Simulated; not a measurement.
Input file for the program:

Input:
```yaml
crystal:
  lattice:
    - [0.0, 2.8366800668, 2.8366800668]
    - [2.8366800668, 0.0, 2.8366800668]
    - [2.8366800668, 2.8366800668, 0.0]
  atoms:
    - { symbol: Ge, position: [0.5, 0.5, 0.5] }
    - { symbol: Ge, position: [0.75, 0.75, 0.75] }
kpoints:
  mp_grid: { grid: [8, 8, 8] }
  band_path:
    path:
      - [[0.0, 0.0, 0.0], [0.5, 0.0, 0.5], [0.625, 0.25, 0.625]]  # Γ-X-U
      - [[0.375, 0.375, 0.75], [0.0, 0.0, 0.0], [0.5, 0.5, 0.5], [0.5, 0.25, 0.75], [0.5, 0.0, 0.5]]  # K-Γ-L-W-X
      - [VBM, CBM]
    npoints: 18
hamiltonian:
  xc: r2scan
  pseudopotentials: { kind: paw }
scf:
  n_extra_bands: 8
  convergence: { dr2_threshold: 0.0000000001 }
  occupations: { method: fixed }
checkpoint: { write: static.run }
output:
  forces: true
  stress: true
  eigenvalues: true
  cutoff_correction: 700 eV
  dos:
    e_range: [-15.0, 12.0]
    de: 0.05
    nscf_kmesh: { grid: [13, 13, 13] }
    projected: { site_lists: { cell: [Ge] } }
```

Output (shortened):

```
Pseudopotential: Ge, paw, valence charge 14
Functional definition: r2SCAN
Crystal: 2 atoms, lattice volume = 45.652 Å³
Basis set: ecut = 500 eV, 1139 PW (Γ), exchange–correlation on 120×120×120 points (64 copies of the dense FFT grid, shifted against one another)
Bands: 22, of which v1, the nominal top of the filled ones, is band 14 counted from 1 (13 counted from 0)
Symmetry: 48 space group operations
Space group: Fd-3m (ITA 227), of the structure as read, at distance tolerance 3.6e-5 Å
k-points: 29 of 512
SCF iter   1: F=—  HF=-8605.795808 eV  |F-HF|=—  |Δ(HF+E_count)|=         —  Δρ=6.40e-3  dr2=5.78e-3  dr2_τ=4.45e-3  ethr=1.77e-3  ⟨swp⟩=4.6  Hψ=2459  notcnv=0  defer=163
preconditioner: auto → none
SCF iter   2: F=—  HF=-8605.805089 eV  |F-HF|=—  |Δ(HF+E_count)|=   9.28e-3  Δρ=1.44e-3  dr2=4.68e-4  dr2_τ=2.07e-5  ethr=2.06e-5  ⟨swp⟩=2.2  Hψ=1347  notcnv=0  defer=168
SCF iter   3: F=—  HF=-8605.805122 eV  |F-HF|=—  |Δ(HF+E_count)|=   3.34e-5  Δρ=1.00e-3  dr2=1.36e-4  dr2_τ=1.82e-6  ethr=1.67e-6  ⟨swp⟩=2.0  Hψ=1004  notcnv=0  defer=169
SCF iter   4: F=—  HF=-8605.805174 eV  |F-HF|=—  |Δ(HF+E_count)|=   5.17e-5  Δρ=3.19e-5  dr2=2.13e-7  dr2_τ=1.63e-8  ethr=4.84e-7  ⟨swp⟩=2.1  Hψ=658  notcnv=0  defer=153
SCF iter   5: F=—  HF=-8605.805173 eV  |F-HF|=—  |Δ(HF+E_count)|=   1.33e-6  Δρ=6.17e-6  dr2=8.91e-9  dr2_τ=1.87e-10  ethr=7.60e-10  ⟨swp⟩=2.0  Hψ=949  notcnv=0  defer=96
SCF iter   6: F=—  HF=-8605.805173 eV  |F-HF|=—  |Δ(HF+E_count)|=   9.46e-9  Δρ=1.61e-6  dr2=6.45e-10  dr2_τ=3.12e-11  ethr=3.18e-11  ⟨swp⟩=2.0  Hψ=659  notcnv=0  defer=96
SCF iter   7: F=-8605.805173 eV  HF=-8605.805173 eV  |F-HF|=7.28e-12  |Δ(HF+E_count)|=   1.04e-9  Δρ=2.53e-7  dr2=1.62e-11  dr2_τ=3.81e-13  ethr=1.00e-12  ⟨swp⟩=10.0  Hψ=3191  notcnv=0
SCF 1 converged in 7 iterations: F = -8605.805173 eV  dr2 = 1.62e-11
NSCF: frozen V_eff on 16 k-points
NSCF: frozen V_eff on 16 k-points
NSCF: frozen V_eff on 16 k-points
NSCF: frozen V_eff on 7 k-points
NSCF: frozen V_eff on 5 k-points
NSCF: frozen V_eff on 10 k-points
NSCF: frozen V_eff on 2 k-points
NSCF: frozen V_eff on 2 k-points
NSCF: frozen V_eff on 2 k-points
NSCF: frozen V_eff on 2 k-points
NSCF: frozen V_eff on 2 k-points
NSCF: frozen V_eff on 129 k-points
NSCF: frozen V_eff on 84 k-points
SCF converged after 7 iterations
Free energy (F): -8605.805173 eV
Harris-Foulkes:  -8605.805173 eV  (|F-HF|=7.28e-12)
Internal energy: -8605.805173 eV  (E = F + TS)
E sigma→0 (E₀):  -8605.805173 eV
Estimated correction to a cutoff of 700 eV: -0.002967 eV
Fermi energy:    8.270354 eV
--- Per-component energies (eV) ---
  E_band       = -320.304810
  E_kinetic    = 221.993079
  E_local      = -4955.990301  (includes V_loc(G=0)·N_el)
  E_nonlocal   = 840.022833
  E_hartree    = 2176.608982
  E_xc         = -138.187742
  E_vxc        = -135.790962  (∫ρ·V_xc dr)
  E_paw        = -4068.306262  (= ΣΔE_a)
  E_vpaw       = -651.382468  (= ΣTr[D̂ρ^β])
  E_aug_tail   = 0.000037  (compensation charges beyond the density's cutoff)
  E_vtau       = 7.624898  (kinetic-family band-sum trace: ∫τ·v_τ [+ j·A + Jᵃ·Aᵃ] dr)
  E_ewald      = -2679.774267
  E_core_change = -2.171532  (= ΣΔE_core)
  E_smearing   =  0.000000  (= −TS)
  E_closure    = 0.000000  (closes the sum)
  Σ components = -8605.805173   (vs F -8605.805173, Δ=0.00e0)
  [band-id]    e_kinetic+e_local+e_nonlocal+2·e_hartree+e_vxc+e_vpaw+e_augmentation_tail+e_vtau = -320.304921   (vs E_band -320.304810, Δ=-1.11e-4)
--- Forces (eV/Å), atoms counted from 1 ---
  atom   1  Ge     0.00000000     0.00000000     0.00000000
  atom   2  Ge     0.00000000     0.00000000     0.00000000
  max |Σ_I F_I| component: 9.25e-17 eV/Å
--- Stress (GPa, compression-positive) ---
        0.004181       0.000000       0.000000
        0.000000       0.004181       0.000000
        0.000000       0.000000       0.004181
  P = ⅓ Tr σ = 0.0042 GPa (0.042 kbar)
--- Band table (eV; the first three rows and the last of 29) ---
  k-point 0: bands = ["-17.1347", "-17.1347", "-17.1347", "-17.0958", "-17.0958", "-16.8802", "-16.8802", "-16.8802", "-16.8620", "-16.8620", "-4.9643", "8.2704", "8.2704", "8.2704", "8.6341", "10.9929", "10.9929", "10.9929", "15.3240", "18.1570", "18.1570", "19.7738"]
  k-point 1: bands = ["-17.1429", "-17.1429", "-17.1321", "-17.0841", "-17.0841", "-16.8909", "-16.8909", "-16.8832", "-16.8532", "-16.8532", "-4.7660", "5.9292", "7.9226", "7.9226", "9.5616", "11.4602", "11.4602", "12.0367", "16.2348", "17.3014", "17.3014", "19.0381"]
  k-point 2: bands = ["-17.1533", "-17.1533", "-17.1258", "-17.0663", "-17.0663", "-16.9041", "-16.9041", "-16.8906", "-16.8436", "-16.8436", "-4.1908", "3.4539", "7.3504", "7.3504", "9.1977", "12.1293", "12.1293", "14.3286", "16.8975", "17.0595", "17.0595", "19.8190"]
  k-point 28: bands = ["-17.1836", "-17.1836", "-17.0372", "-17.0372", "-16.9847", "-16.9847", "-16.9516", "-16.9516", "-16.8101", "-16.8101", "-0.8075", "-0.8075", "4.2571", "4.2571", "12.9374", "12.9374", "13.3282", "13.3282", "19.8836", "19.8836", "21.9585", "21.9585"]
```

Cost: about 15 core-seconds (a rough figure) on shared cores.

The r²SCAN relaxation kept the symmetry of its start. Spin–orbit coupling is left out wherever it is not named.

Potentials: the later of the program's two PAW sets.

The program is a plane-wave DFT code.
